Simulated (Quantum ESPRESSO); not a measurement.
PbS has the hexagonal space group P6₃mc (No. 186), Pearson symbol hP4. Lattice parameters: a = 4.068 Å, b = 4.068 Å, c = 7.279 Å, α = 90.00°, β = 90.00°, γ = 120.00°. S on 2b sees 6 Pb at 2.901–3.044 Å (trigonal prismatic). Pb on 2a is coordinated by 6 S at 2.901–3.044 Å (octahedral). (Neighbours: up to the widest gap in distance over summed covalent radii, below 1.35, at either atom; cation-cation contacts left out.)

Cell and atoms were relaxed with PBEsol from Materials Project entry mp-1012435, within its symmetry.

Problem. What does PBE (stringent potentials; pw.x of Quantum ESPRESSO, ONCV potentials, without SOC) give for the electronic structure near the Fermi level?

Solution. The PBE gap is indirect, 0.13 eV, from 90 % of the way from K to Γ to M; the smallest direct gap is 0.44 eV. Another valence extremum on the path lies within 0.02 eV, too close to call. Spin-orbit coupling is left out; with 6p states at a band edge it can lower the gap by many tenths of an eV, most of a small gap.

This is not the ordinary phase of the substance; no match was found in the copy of COD used, and its stability was not checked.

Letters of k points follow the standard setting of the lattice, whose axes may be ordered differently from the printed cell.
